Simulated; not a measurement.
With LDA in a plane-wave PAW code, CaSi$_{2}$ in the trigonal phase (R-3m; Ca on 6c, Si on 6c, Si on 6c) relaxes to a = 3.821 Å, c = 29.403 Å. Its formation energy from the elements is -0.46 eV/atom, with no fitted shifts.

Electronic character: metallic (no gap).

The bulk modulus is 68.0 GPa. The highest mode at Γ lies at 13.79 THz.

The first step of the workflow began from a Materials Project structure, measured or hypothetical; the Crystallography Open Database copy checked does not list it. COD files the formula under space group No. 164, so this cell is another polymorph or a model. Whether it is the stable phase at ambient conditions was not checked. The cell was relaxed with LDA under the symmetry of its start; of distortions, only those at the zone centre were tested. As this level gives no gap, phonon frequencies hold no LO–TO term and depend on the k-mesh and smearing (Fermi–Dirac, 0.1 eV here). The references are the lowest solids computed at this level, not always the standard phases.

Potentials: the later of the program's two PAW sets.
